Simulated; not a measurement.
Unnamed-code input:

Unnamed-code input:
```yaml
crystal:
  lattice:
    - [1.9173749619, 1.1069969504, 15.688285803]
    - [-1.9173749619, 1.1069969504, 15.688285803]
    - [0.0, -2.2139939008, 15.688285803]
  atoms:
    - { symbol: Zn, position: [0.9999440534, 0.9999440534, 0.9999440534] }
    - { symbol: Zn, position: [0.2666735864, 0.2666735864, 0.2666735864] }
    - { symbol: Zn, position: [0.5333672001, 0.5333672001, 0.5333672001] }
    - { symbol: Zn, position: [0.1333349879, 0.1333349879, 0.1333349879] }
    - { symbol: Zn, position: [0.3999756083, 0.3999756083, 0.3999756083] }
    - { symbol: S, position: [0.9499451847, 0.9499451847, 0.9499451847] }
    - { symbol: S, position: [0.2167377367, 0.2167377367, 0.2167377367] }
    - { symbol: S, position: [0.4833644677, 0.4833644677, 0.4833644677] }
    - { symbol: S, position: [0.0833388509, 0.0833388509, 0.0833388509] }
    - { symbol: S, position: [0.3499783239, 0.3499783239, 0.3499783239] }
kpoints:
  mp_grid: { grid: [6, 6, 6] }
  band_path:
    path:
      - [[0.0, 0.0, 0.0], [0.5, 0.5, 0.5], [0.830014002, 0.169985998, 0.5]]  # Γ-T-H_2
      - [[0.5, -0.169985998, 0.169985998], [0.5, 0.0, 0.0], [0.0, 0.0, 0.0], [0.334992999, -0.334992999, 0.0]]  # H_0-L-Γ-S_0
      - [[0.665007001, 0.0, 0.334992999], [0.5, 0.0, 0.5], [0.0, 0.0, 0.0]]  # S_2-F-Γ
    npoints: 4
hamiltonian:
  xc: hse06
  pseudopotentials: { kind: paw }
scf:
  n_extra_bands: 10
  occupations: { method: fixed }
checkpoint: { write: static.run }
output:
  forces: true
  stress: true
  eigenvalues: true
  dos:
    e_range: [-15.0, 12.0]
    de: 0.05
    projected: { site_lists: { cell: [S, Zn] } }
```

Output (shortened):

```
WARN output.stress: scf.convergence.dr2_threshold = 1e-7 eV (the SCF's general default) is looser than the 1e-9 eV advised for a printed stress (1e-10 eV for …
WARN output.stress: scf.exx.energy_threshold = 1e-6 eV is looser than the 1e-7 eV advised for a stress under a hybrid functional (1e-8 eV for each atom of the …
basis.fft_grid_basis auto: the FFT boxes are laid along the combinations [[1, 0, -1], [0, 1, -1], [0, 0, 1]] of the cell's own vectors, 3.835, 3.835 and 15.844 …
Pseudopotentials: kind: paw
Pseudopotential: Zn, paw, valence charge 12
Pseudopotential: S, paw, valence charge 6
Functional definition: HSE06
davidson cushion auto → on  (no smearing: the cushion is to keep the highest requested band from converging to the state above it …
Crystal: 10 atoms, lattice volume = 199.793 Å³
Basis set: ecut = 420 eV, 3893 PW (Γ), FFT grids on a1−a3, a2−a3, a3, exchange–correlation on 54×54×216 points (8 copies of the dense FFT grid, shifted against one another)
Bands: 55, of which v1, the nominal top of the filled ones, is band 45 counted from 1 (44 counted from 0)
Symmetry: 6 space group operations
Space group: R3m (ITA 160), of the structure as read, at distance tolerance 5.8e-5 Å
k-points: 32 of 216 (time reversal used)
PAW frozen core: Zn, regenerated for the run's functional, and the local potential with it
PAW frozen core: S, regenerated for the run's functional, and the local potential with it
Initial wavefunctions: pseudopotential atomic-orbital guess
Eigensolver: davidson (1 slots × 32 k/call, pencils in batches of 32, up to order 220)
Functional: x = pbe(κ = 0.804, μ = 0.2195149727645171), c = pbe(β = 0.06672455060314922), warm-up for x = pbe(κ = 0.804, μ = 0.2195149727645171) + 0.25 (exact − pbe) at short range (hse, ω = 0.20786987370883472 Å⁻¹), c = pbe(β = 0.06672455060314922); HSE06 as …
SCF 1 stopped early in 3 iterations: F = -21113.639488 eV  dr2 = 2.38e-4
Crystal: 10 atoms, lattice volume = 199.793 Å³
Initial density: handed on by an earlier stage of this run
Initial wavefunctions: those handed on with the density
Functional: x = pbe(κ = 0.804, μ = 0.2195149727645171) + 0.25 (exact − pbe) at short range (hse, ω = 0.20786987370883472 Å⁻¹), c = pbe(β = 0.06672455060314922); HSE06 as pw.x's `hse` composes it (authors' and Libxc's form: `xc: wpbeh`)
Exchange kernel: α = 0.2500, screened, ω = 0.2079 Å⁻¹, Wigner–Seitz truncation, v(0) = 1046.6545 eV·Å³, q-mesh 6×6×6, nearest image of the exchange supercell L …
Frozen-core exchange: fock
SCF 2 stopped early in 7 iterations: F = -21117.008811 eV  dr2 = 4.61e-6
  Residual-converged pass: ⟨swp⟩=4.0  Hψ=6364  notcnv=0  max |occ|·‖R‖ = 6.6e-6 eV (tolerance 6.7e-6 eV)  dr2=4.85e-6  dr2_onsite=2.55e-7  max |Δocc| = 0.0e0
hybrid outer 1: dexx = +5.612e-2 eV, tail = 1.90e-4 eV
Crystal: 10 atoms, lattice volume = 199.793 Å³
Exchange kernel: α = 0.2500, screened, ω = 0.2079 Å⁻¹, Wigner–Seitz truncation, v(0) = 1046.6545 eV·Å³, q-mesh 6×6×6, nearest image of the exchange supercell L …
Frozen-core exchange: fock
SCF 3 converged in 7 iterations: F = -21117.005852 eV  dr2 = 1.22e-9
  Residual-converged pass: ⟨swp⟩=2.5  Hψ=3592  notcnv=0  max |occ|·‖R‖ = 9.8e-7 eV (tolerance 9.9e-7 eV)  dr2=1.22e-9  dr2_onsite=8.12e-11  max |Δocc| = 0.0e0
hybrid outer 2: dexx = +5.484e-6 eV, tail = 6.83e-8 eV, Δε = 4.24e-3 eV (about 9.81e-5 eV left of the loop's levels), ΔF = 2.26e-3 eV/Å (tail 6.66e-4)
the search or the solves at the SCF's close seem to have found levels that the self-consistency loop had missed (the run counts 5) …
hybrid SCF converged: 2 outer / 14 inner (+3 warm-up), last move |dexx| = 5.48e-6 eV, tail = 6.83e-8 eV
Stability not checked (fock_operator)
Free energy (F): -21117.005852 eV
Frozen-core exchange: fock
Harris-Foulkes:  -21117.005852 eV  (|F-HF|=2.95e-10)
Internal energy: -21117.005852 eV  (E = F + TS)
E sigma→0 (E₀):  -21117.005852 eV
Fermi energy:    4.906612 eV
--- Per-component energies (eV) ---
  E_band       = -146.420187
  E_kinetic    = 1187.525500
  E_local      = -10308.878805  (includes V_loc(G=0)·N_el)
  E_nonlocal   = 3237.233964
  E_hartree    = 4334.849637
  E_xc         = -932.611798
  E_vxc        = -557.885812  (∫ρ·V_xc dr)
  E_exx        = -265.961728  (= α·E_x^exact, valence–valence)
  E_paw        = -12137.488656  (= ΣΔE_a)
  E_vpaw       = -1842.188610  (= ΣTr[D̂ρ^β])
  E_aug_tail   = -0.001806  (compensation charges beyond the density's cutoff)
  E_ewald      = -6234.408751
  E_core_change = 2.736591  (= ΣΔE_core)
  E_smearing   =  0.000000  (= −TS)
  E_closure    = 0.000000  (closes the sum)
  Σ components = -21117.005852   (vs F -21117.005852, Δ=0.00e0)
--- Forces (eV/Å), atoms counted from 1 ---
  atom   1  Zn     0.00000000     0.00000000    -0.00000957
  atom   2  Zn     0.00000000     0.00000000     0.00010018
  atom   3  Zn     0.00000000     0.00000000    -0.00004412
  atom   4  Zn     0.00000000     0.00000000     0.00012576
  atom   5  Zn     0.00000000     0.00000000     0.00007641
  atom   6  S      0.00000000     0.00000000     0.00006541
  atom   7  S      0.00000000     0.00000000    -0.00015840
  atom   8  S      0.00000000     0.00000000    -0.00006917
  atom   9  S      0.00000000     0.00000000    -0.00003125
  atom  10  S      0.00000000     0.00000000     0.00003646
  max |Σ_I F_I| component: 9.17e-5 eV/Å
--- Stress (GPa, compression-positive) ---
       -0.005151       0.000000       0.000000
        0.000000      -0.005151       0.000000
        0.000000       0.000000      -0.004918
  P = ⅓ Tr σ = -0.0051 GPa (-0.051 kbar)
  The stress holds the Pulay correction. Without it, at fixed plane waves, as pw.x and ABINIT print it: P = -0.1105 GPa
  The stress includes no estimate of the error left by incomplete SCF convergence: none is made under a hybrid functional.
--- Band table (eV; the first three rows and the last of 32) ---
  k-point 0: bands = ["-9.3352", "-9.0346", "-9.0323", "-8.4774", "-8.4711", "-2.9612", "-2.9542", "-2.9542", "-2.9297", "-2.9297", "-2.9221", "-2.9221", "-2.9088", "-2.9033", "-2.8838", "-2.8838", "-2.8769", "-2.8769", "-2.5672", "-2.5672", "-2.5516", …
  k-point 1: bands = ["-9.1431", "-8.8923", "-8.8383", "-8.3820", "-8.3430", "-2.9391", "-2.9266", "-2.9227", "-2.9117", "-2.9030", "-2.8935", "-2.8855", "-2.8837", "-2.8740", "-2.8484", "-2.8414", "-2.8396", "-2.8327", "-2.6184", "-2.5893", "-2.5690", …
  k-point 2: bands = ["-8.6879", "-8.5189", "-8.4552", "-8.1709", "-8.1309", "-2.8987", "-2.8912", "-2.8733", "-2.8724", "-2.8331", "-2.8275", "-2.8243", "-2.8199", "-2.7503", "-2.7437", "-2.7434", "-2.7168", "-2.7035", "-2.6597", "-2.6063", "-2.5627", …
  k-point 31: bands = ["-9.2573", "-9.2519", "-8.7384", "-8.7353", "-8.3677", "-2.9563", "-2.9523", "-2.9523", "-2.9476", "-2.9389", "-2.9389", "-2.9048", "-2.9048", "-2.8994", "-2.8994", "-2.8713", "-2.8713", "-2.7754", "-2.7727", "-2.5667", "-2.5667", …
  band table: 55 of 55 bands, residual norms ≤ 1.0e-3 eV
```

The workflow started from an entry of the Crystallography Open Database (COD), which files this formula under 4 space groups. It is not the phase usual at ambient conditions (space group No. 186, 216). The cell was relaxed with HSE06 under the symmetry of its start; whether a distortion lowers the energy is not shown.

Potentials: the later of the program's two PAW sets.

The unnamed code is a plane-wave DFT program.
